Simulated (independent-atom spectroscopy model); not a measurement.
**X-ray fluorescence of Rb₃ClO**

Material: Rb₃ClO, density 3.455 g/cm³ (from a DFT-relaxed cell). Calculated with the Sherman equation for a thick sample under monochromatic light: primary fluorescence only, ideal detector. Only a fixed set of main lines is modelled (Kα, Kβ; from Sc Lℓ, Lη, Lα, Lβ1-4,6,15, Lγ1-3; from Gd Mα and Mβ, which are rough), and Siegbahn partners within 80 eV are merged at their weighted mean. Lines under 1 keV or 0.3 % are left out.

Conditions: 20.216 keV photons, incidence 45°, take-off 45° from the surface.

```csv
energy (keV),assignment,relative intensity,depth (μm)
13.375,"Rb Kα1,2",100.0,28
14.958,"Rb Kβ1,3",17.1,30
15.185,Rb Kβ2,2.0,31
```

The depth is the 1/e sampling depth of each line in this geometry.

No peak is listed for Cl, O: its lines are not excited, lie outside the range or fall under the cut.
